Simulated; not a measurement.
Starting cell, Ta₂N (anti-CdI2 type):

```
CELL_PARAMETERS angstrom
      3.07453     0.00000     0.00000
     -1.53726     2.66262     0.00000
      0.00000     0.00000     4.85200
ATOMIC_POSITIONS crystal
  N  0.00000 0.00000 0.00000
  Ta 0.33333 0.66667 0.25619
  Ta 0.66667 0.33333 0.74381
```

In each cell atom 1 (N, nearest neighbour Ta at 2.167 Å; its periodic images, 3.1 Å or more away, move with it) moves by s·(0.707, 0.707, 0.000) (along Cartesian [110]), the rest being held.

Method: PBE-D3(BJ) (plane waves to 420 eV, PAW, scalar-relativistic). k mesh 14×14×8 (Γ-centred), Fermi-Dirac smearing 0.05 eV. Energies are smeared free energies. With partly filled bands, energies and forces of such displacements shift with the k mesh and the smearing. Spin-orbit coupling is left out, though Ta is heavy. Ta2N is run without spin polarisation. Ta2N was placed on the CdI2 prototype; in this space group it isn't among the measured cells at hand, so whether it has been observed is unchecked. Ta2N was relaxed with its symmetry unable to fall. The PAW data are the program's earlier set. The zero of ΔE is the undisplaced structure. The last digit holds for this mesh only.

```tsv
s (Å)	ΔE (meV/cell)
-0.430	1312.6
-0.344	withheld
-0.258	464.5
-0.172	205.3
-0.086	50.9
0.000	0.0
0.086	50.9
0.172	205.3
0.258	464.5
0.344	withheld
0.430	1312.6
```

### Question
Fit an even polynomial form (powers 2, 4) to the given rows and predict ΔE at s = -0.344.

### Answer
Least squares on the 9 given rows: ΔE = (6909)·s² + (1026)·s⁴, in meV/cell with s in Å; root-mean-square residual 0.13 meV/cell. At -0.344 the fit gives 832.0 meV/cell; the calculation gives 832.9 meV/cell, so the interpolation is off by -0.9 (-0.1 %). The quadratic term alone would give 817.6 meV/cell.

(For displaced atoms, the force is minus the slope of the energy, and its curvature is a force constant, which sets phonon frequencies.)
